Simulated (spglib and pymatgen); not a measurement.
Space group Cc (No. 9); a = 11.230 Å, b = 6.455 Å, c = 7.053 Å, α = γ = 90.00°, β = 121.02°

```
atom  site  symmetry       x       y       z
----  ----  --------  ------  ------  ------
Ga      4a         1  0.2971  0.5663  0.3804
Ga      4a         1  0.4559  0.0969  0.3709
S       4a         1  0.1601  0.4114  0.4972
S       4a         1  0.3265  0.0870  0.9881
S       4a         1  0.4994  0.5896  0.0144
```

### Question
What layers does a cut along (100) meet, and what is the surface unit cell?

### Answer
Surface mesh 6.455 Å × 7.053 Å, angle 90.0°, area 45.53 Å². The stacking repeats (up to a lateral shift) every 4.812 Å. Layers (atoms within 0.1 Å grouped), per mesh:

| layer | height (Å) | atoms | gap to next (Å) |
|---|---|---|---|
| 1 | 0.00 | S2 | 1.32 |
| 2 | 1.32 | Ga2 | 0.28 |
| 3 | 1.60 | S2 | 1.25 |
| 4 | 2.85 | Ga2 | 0.42 |
| 5 | 3.27 | S2 | 1.55 |

The structure is the DFT-relaxed one (GGA, GGA+U or r2SCAN) of Materials Project entry mp-539. Analysis: spglib and pymatgen, 0.01 Å.
